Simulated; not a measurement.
Mo$_{2}$CH$_{2}$O$_{2}$:
```
CELL_PARAMETERS angstrom
      2.92854     0.00000     0.00000
     -1.46427     2.53619     0.00000
      0.00000     0.00000    41.00000
ATOMIC_POSITIONS crystal
  H  0.33333 0.66667 0.40967
  O  0.33333 0.66667 0.43331
  Mo 0.66667 0.33333 0.46850
  C  0.00000 0.00000 0.50000
  Mo 0.33333 0.66667 0.53150
  O  0.66667 0.33333 0.56669
  H  0.66667 0.33333 0.59033
```
Free-standing layer in the xy plane with vacuum along z and no interaction between images.

Relaxed with r²SCAN+D4.

Task: Tabulate the total density of states from r²SCAN+D4 (plane waves, PAW).

Result: States/eV per cell of 7 atoms, means over 0.25 eV bins, energy of the bin centre from the Fermi level.

```csv
E (eV),total
-7.90,1.76
-7.65,3.72
-7.40,3.10
-7.15,2.32
-6.90,2.22
-6.65,1.89
-6.40,5.54
-6.15,6.44
-5.90,9.42
-5.65,8.65
-5.40,2.29
-5.15,1.18
-4.90,1.34
-4.65,1.14
-4.40,0.90
-4.15,0.95
-3.90,1.51
-3.65,1.27
-3.40,1.04
-3.15,1.58
-2.90,1.06
-2.65,0.77
-2.40,0.76
-2.15,1.37
-1.90,1.24
-1.65,1.14
-1.40,1.12
-1.15,1.20
-0.90,3.29
-0.65,2.64
-0.40,2.11
-0.15,2.33
0.10,3.78
0.35,5.07
0.60,3.68
0.85,3.77
1.10,4.24
1.35,6.14
1.60,4.09
1.85,3.54
```

Space group P-3m1 (M2XT2 MXene (fcc sites)-type). The layer was typed in or built on a layer type; whether it exists free-standing was not checked. The r²SCAN+D4 relaxation kept the symmetry of its start; its stability against distortions is not shown here. The run is not spin-polarised. No Hubbard U is applied. Scalar-relativistic: spin–orbit coupling is off unless named, which matters more the heavier the elements.

Potentials: the later of the program's two PAW sets.
